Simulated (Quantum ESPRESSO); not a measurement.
```
CELL_PARAMETERS angstrom
      4.67421     0.06631     0.00000
      0.06631     4.67421     0.00000
      0.00000     0.00000     5.25839
ATOMIC_POSITIONS crystal
  C  0.54209 0.45791 0.50000
  C  0.97734 0.02266 0.00000
  S  0.30347 0.69653 0.50000
  O  0.72177 0.27823 0.50000
  O  0.80312 0.84780 0.00000
  O  0.15220 0.19688 0.00000
```
The cell was made here from a computed Materials Project entry: one of 4 O replaced by S, cell and atoms relaxed (PBE without dispersion, pw.x of a modified build of Quantum ESPRESSO, symmetry kept). The parent is CO2 in P4₂/mnm; whether this form has been observed was not checked. The swapped cell is a model, not a known phase. Stability against distortions was not tested.

A lattice sum over point charges, one formal value an element (C +4, O -2, S -2), with no Sternheimer factor, costs far less than a self-consistent run. Taken along the main axis of each site's self-consistent tensor, it gives:

```
site             V along that axis, point charges (a.u.)
---------------  ---------------------------------------
C1 (atom 1)                                       -0.508
C2 (atom 2)                                       -0.719
S (atom 3)                                         0.293
O1 (atom 4)                                        0.715
O2 (atoms 5, 6)                                    0.706
```

Problem. How do the values of the PAW reconstruction of the field gradient on a scalar-relativistic PBE ground state (Quantum ESPRESSO, JTH datasets) compare?

Solution. 
| site | Vzz, PAW (a.u.) | PAW over point charges |
|---|---|---|
| C1 | -0.494 | 1.0 |
| C2 | -0.510 | 0.7 |
| S | 1.567 | 5.3 |
| O1 | 0.364 | 0.5 |
| O2 | 0.714 | 1.0 |
  Cores are frozen. Against all-electron runs on small test molecules, this scheme's |Vzz| missed by +9 % on C, −3 % on S, −2 to +6 % on O.
